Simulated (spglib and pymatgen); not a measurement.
# Cs$_{3}$Bi in Fm-3m

Space group Fm-3m (No. 225); a = b = c = 9.3932 Å, α = β = γ = 90.00°

```
atom  site  symmetry       x       y       z
----  ----  --------  ------  ------  ------
Cs      8c      -43m  0.2500  0.2500  0.2500
Cs      4b      m-3m  0.5000  0.5000  0.5000
Bi      4a      m-3m  0.0000  0.0000  0.0000
```

Generate every atomic position in the conventional cell.

16 atoms, in fractional coordinates:

```
atom       x       y       z
----  ------  ------  ------
Cs    0.2500  0.2500  0.2500
Cs    0.2500  0.2500  0.7500
Cs    0.2500  0.7500  0.2500
Cs    0.2500  0.7500  0.7500
Cs    0.7500  0.2500  0.2500
Cs    0.7500  0.2500  0.7500
Cs    0.7500  0.7500  0.2500
Cs    0.7500  0.7500  0.7500
Cs    0.0000  0.0000  0.5000
Cs    0.0000  0.5000  0.0000
Cs    0.5000  0.0000  0.0000
Cs    0.5000  0.5000  0.5000
Bi    0.0000  0.0000  0.0000
Bi    0.0000  0.5000  0.5000
Bi    0.5000  0.0000  0.5000
Bi    0.5000  0.5000  0.0000
```

Coordinates from mp-635413 of the Materials Project (computed, not measured). Analysis: spglib and pymatgen, 0.01 Å.
